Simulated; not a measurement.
# How far is this Sc2SiF2 from the hull?

Method: DFT PBE, scalar-relativistic, plane waves, PAW. Settings: cutoff 420 eV, Γ-centred meshes spaced at most about 0.3 Å⁻¹, and about 0.25 Å⁻¹ or finer for metals (2π included), Gaussian smearing. No spin polarisation.

The zero of energy is the elements' standard structures at the same level (F₂ as a molecule); no fitted shifts are applied.

These are static total energies at zero pressure.

The competitors are the elements and 5 reference phases of this chemical system (from databases or known types: Sc5Si3, ScF3, ScSi, ScSi2, SiF4), relaxed at the same level; other known phases may be missing.

The candidate was reached from: HoCo2B2 type (I4/mmm).

```xyz
5
Lattice="-1.7274 1.7274 6.0365 1.7274 -1.7274 6.0365 1.7274 1.7274 -6.0365" Properties=species:S:1:pos:R:3 pbc="T T T"
Sc    0.0000    0.0000    4.4603
Sc    0.0000    0.0000    7.6128
Si    0.0000    0.0000    0.0000
F     0.0000    1.7274    3.0183
F     1.7274    0.0000    3.0183
```

Q: Is it stable, and against what?

A: Not stable. Its formation energy is -2.266 eV/atom. The lowest competing mixture at this composition is this:

```tsv
phase	space group	source	share of atoms	ΔE_f (eV/atom)
ScF3	Pm-3m (No. 221)	Materials Project	0.5333	-3.968
ScSi	Cmcm (No. 63)	Materials Project	0.2000	-0.839
Sc5Si3	P6_3/mcm (No. 193)	Materials Project	0.2667	-0.771
```

The mixture lies at -2.490 eV/atom, and the candidate lies 0.22 eV/atom above it. The candidate matches no cell in the subsets of the Crystallography Open Database and the Materials Project at hand. The margin is far too high for a likely synthesis.
